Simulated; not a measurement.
# Relaxing a structure of Ru

The start is a generated trial cell of Ru in the AFLOW prototype A_tI8_139_h (as in C). The structure is fully relaxed (lattice and positions, P = 0) with r2SCAN (plane waves to 500 eV, PAW, scalar-relativistic). First-step values are on the input's coarse k-mesh.

Input (later rounds restart from its end on a renewed k-mesh):
Input:
```yaml
crystal:
  lattice:
    - [-2.8649646, 2.8649646, 1.6447832]
    - [2.8649646, -2.8649646, 1.6447832]
    - [2.8649646, 2.8649646, -1.6447832]
  atoms:
    - { symbol: Ru, position: [0.17916, 0.17916, 0.35832] }
    - { symbol: Ru, position: [0.82084, 0.17916, 0] }
    - { symbol: Ru, position: [0.17916, 0.82084, 0] }
    - { symbol: Ru, position: [0.82084, 0.82084, 0.64168] }
basis: { ecutwfc: 500, ecutrho_ratio: 4, xc_grid: 4, fft_grid_basis: typed }
kpoints: { mp_grid: { grid: [11, 11, 11] } }
hamiltonian:
  xc: r2scan
  dispersion: none
  pseudopotentials: { paw: { folder: ./paw }, kind: paw }
scf: { occupations: { method: fermi_dirac, width: 0.05 } }
relax: { f_tol: 0.01, max_steps: 100, cell: { stress_tol: 0.02 } }
output: { forces: true, stress: true }
```

Question: By how much does the energy per atom fall from start to end?

Answer: About 2.9 eV/atom.

Question: How does the volume change?

Answer: +54.3 %, from 13.50 to 20.83 Å³/atom.

Question: How do the shortest distances between atoms change?

Answer: The closest pairs of elements (up to four, under 3.6 Å), start → end: Ru–Ru 2.01 → 2.32 Å.

Question: Is the relaxed structure metallic? Give its gap.

Answer: Zero (metallic).

Question: What does it relax into? Give the structure.

Answer: 
```cif
data_Ru8
_chemical_formula_sum 'Ru8'
_space_group_name_H-M_alt 'I4/mmm'
_space_group_IT_number 139
_space_group_name_Hall '-I 4 2'
_cell_length_a 6.86054
_cell_length_b 6.86054
_cell_length_c 3.54083
_cell_angle_alpha 90.000
_cell_angle_beta 90.000
_cell_angle_gamma 90.000
loop_
_atom_site_label
_atom_site_type_symbol
_atom_site_symmetry_multiplicity
_atom_site_Wyckoff_symbol
_atom_site_fract_x
_atom_site_fract_y
_atom_site_fract_z
_atom_site_occupancy
Ru1 Ru 8 h 0.17263 0.17263 0.00000 1
```
(The calculation used a cell of 4 atoms; values per cell refer to that cell.)

The space group stays I4/mmm (No. 139) (the run could not lower it); the end is AFLOW prototype A_tI8_139_h (as in C), with 4 atoms in the primitive cell. Final values are on a 15×15×15 k-mesh of the relaxed cell. The start holds a very short contact (Ru–Ru 2.01 Å). No spin polarisation in the result.

The run could not lose the symmetry of its start, so the end can be a saddle point.

The relaxed structure here is a generated cell of Ru: the first start was made by placing the elements on the sites of a structure type, and the end was not matched to a known phase here, so it may be hypothetical. Known forms of Ru include space group No. 194.
